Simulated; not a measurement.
**How far is this TiAl₂ from the hull?**

Theory: DFT PBE, scalar-relativistic, plane waves, PAW. All cells share a 420 eV cutoff and Γ-centred k meshes spaced at most about 0.3 Å⁻¹ (about 0.25 or finer for metals, 2π included). Spin is collinear in cells that carry moments; the others ran without spin or lost their moments.

Energies over the elements count from the elements' standard structures at the same level, with no fitted energy shifts.

Temperature and zero-point effects are left out. Another magnetic order may lie lower.

The competitors are the elements and 7 reference phases of this chemical system (from databases or known types: Ti2Al, Ti3Al, Ti3Al5, Ti5Al11, TiAl, TiAl2, TiAl3), relaxed at the same level; other known phases may be missing.

The candidate was reached from: random cell.

```yaml
crystal:
  lattice:
    - [4.54252, 0.00000, 0.00000]
    - [-2.27126, 3.93394, 0.00000]
    - [0.00000, 0.00000, 2.82350]
  atoms:
    - { symbol: Al, position: [0.33333, 0.66667, 0.50000] }
    - { symbol: Al, position: [0.66667, 0.33333, 0.00000] }
    - { symbol: Ti, position: [0.00000, 0.00000, 0.50000] }
```

Q: Where does it stand against these competitors?

A: Not the lowest form: another structure of the same formula lies lower. Its formation energy is 0.037 eV/atom. The lowest competing phase at this composition is this:

```
phase         space group             source  share of atoms  ΔE_f (eV/atom)
TiAl2  I4_1/amd (No. 141)  Materials Project          1.0000          -0.430
```

The candidate lies 0.47 eV/atom above this phase. The candidate matches no cell in the subsets of the Crystallography Open Database and the Materials Project at hand. The margin is far too high for a likely synthesis. The Crystallography Open Database lists this formula in another space group (No. 65). It carries parallel moments up to 0.6 μB.
